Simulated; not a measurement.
An input:

Input:
```yaml
crystal:
  lattice:
    - [0.0, 3.3683775309, 3.3683775309]
    - [3.3683775309, 0.0, 3.3683775309]
    - [3.3683775309, 3.3683775309, 0.0]
  atoms:
    - { symbol: Cs, position: [0.0, 0.0, 0.0] }
    - { symbol: Cl, position: [0.5, 0.5, 0.5] }
kpoints:
  mp_grid: { grid: [7, 7, 7] }
basis: { xc_grid: 2 }
hamiltonian:
  xc: lda
  pseudopotentials: { kind: paw }
scf:
  occupations: { method: gaussian, width: 0.01 }
relax:
  f_tol: 0.002
  max_steps: 60
  cell: { stress_tol: 0.004 }
output: { eigenvalues: true }
```

Problem. How many symmetry operations and irreducible k-points will the run report?

Solution. 48 operations, 20 of 343 k-points.

Problem. With a cutoff of 420 eV, how many plane waves at Γ?

Solution. 1459.

It took about 5 core-seconds (a rough figure) on shared server cores.

Space group Fm-3m (rock salt). The first step of the workflow began from a Materials Project structure, measured or hypothetical; the Crystallography Open Database files this formula in space group No. 225, but the cells were not matched. It is not the phase usual at ambient conditions (space group No. 221). Symmetry was held in the LDA relaxation; whether a distortion lowers the energy is not shown. Spin–orbit coupling is left out wherever it is not named.

Potentials: the later of the program's two PAW sets.

The program is a plane-wave DFT code.
